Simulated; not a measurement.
ZrMo:
Space group Pm-3m (No. 221); a = b = c = 3.2995 Å, α = β = γ = 90.00°

```
atom  site  symmetry       x       y       z
----  ----  --------  ------  ------  ------
Mo      1a      m-3m  0.0000  0.0000  0.0000
Zr      1b      m-3m  0.5000  0.5000  0.5000
```

Relaxed with PBEsol.

Which orbitals make up the states near the Fermi level in plane-wave PAW PBEsol?

Within 0.5 eV of the Fermi level: Mo 4d 57 %, Zr 4d 29 %. Projections are on Löwdin-orthogonalised atomic valence shells; empty p or d shells of many metals are not among them.

Tabulate the density of states.

States/eV per cell of 2 atoms, in 0.25 eV bins, energy from the Fermi level.

| E (eV) | total | Mo 4d | Zr 4d | Mo 5s |
|---|---|---|---|---|
| -5.95 | 0.00 | 0.00 | 0.00 | 0.00 |
| -5.70 | 0.03 | 0.00 | 0.00 | 0.01 |
| -5.45 | 0.08 | 0.00 | 0.00 | 0.03 |
| -5.20 | 0.11 | 0.00 | 0.00 | 0.05 |
| -4.95 | 0.14 | 0.00 | 0.00 | 0.06 |
| -4.70 | 0.17 | 0.00 | 0.00 | 0.07 |
| -4.45 | 0.21 | 0.01 | 0.01 | 0.09 |
| -4.20 | 0.26 | 0.01 | 0.01 | 0.10 |
| -3.95 | 0.32 | 0.02 | 0.02 | 0.12 |
| -3.70 | 0.64 | 0.14 | 0.14 | 0.17 |
| -3.45 | 1.65 | 0.59 | 0.50 | 0.27 |
| -3.20 | 2.06 | 0.84 | 0.64 | 0.27 |
| -2.95 | 2.34 | 1.05 | 0.75 | 0.24 |
| -2.70 | 2.91 | 1.43 | 0.96 | 0.22 |
| -2.45 | 2.79 | 1.46 | 0.94 | 0.13 |
| -2.20 | 2.59 | 1.37 | 0.88 | 0.10 |
| -1.95 | 1.27 | 0.74 | 0.43 | 0.03 |
| -1.70 | 1.83 | 1.18 | 0.57 | 0.03 |
| -1.45 | 4.39 | 2.72 | 1.53 | 0.03 |
| -1.20 | 3.41 | 2.18 | 1.10 | 0.04 |
| -0.95 | 2.24 | 1.39 | 0.74 | 0.04 |
| -0.70 | 2.22 | 1.36 | 0.70 | 0.06 |
| -0.45 | 3.44 | 2.11 | 0.95 | 0.17 |
| -0.20 | 3.79 | 2.22 | 1.09 | 0.17 |
| 0.05 | 3.42 | 1.86 | 1.08 | 0.11 |
| 0.30 | 1.58 | 0.81 | 0.46 | 0.08 |
| 0.55 | 1.35 | 0.76 | 0.34 | 0.06 |
| 0.80 | 1.44 | 0.97 | 0.25 | 0.05 |
| 1.05 | 0.85 | 0.48 | 0.20 | 0.03 |
| 1.30 | 0.53 | 0.21 | 0.17 | 0.02 |
| 1.55 | 0.50 | 0.19 | 0.19 | 0.02 |
| 1.80 | 0.54 | 0.20 | 0.24 | 0.01 |
| 2.05 | 0.98 | 0.30 | 0.57 | 0.01 |
| 2.30 | 1.57 | 0.48 | 1.00 | 0.01 |
| 2.55 | 2.20 | 0.76 | 1.33 | 0.01 |
| 2.80 | 4.07 | 1.94 | 1.93 | 0.03 |
| 3.05 | 4.04 | 1.95 | 1.91 | 0.04 |
| 3.30 | 3.09 | 1.26 | 1.60 | 0.08 |
| 3.55 | 3.09 | 1.17 | 1.67 | 0.10 |
| 3.80 | 3.20 | 1.13 | 1.63 | 0.24 |
| 4.05 | 1.97 | 0.61 | 1.03 | 0.23 |
| 4.30 | 0.97 | 0.22 | 0.63 | 0.06 |
| 4.55 | 0.93 | 0.20 | 0.64 | 0.04 |
| 4.80 | 1.01 | 0.22 | 0.70 | 0.03 |

The start of the workflow was typed in or built on a structure type; neither database checked (COD, Materials Project) lists it. Whether it is the stable phase at ambient conditions was not checked. The cell was relaxed with PBEsol under the symmetry of its start; of distortions, only those at the zone centre were tested. No spin polarisation was allowed. Spin–orbit coupling is left out wherever it is not named.

Potentials: the earlier of the program's two PAW sets. The files were generated under PBE; for other functionals the program regenerates the frozen cores, and for LDA and PBEsol the local potential too.
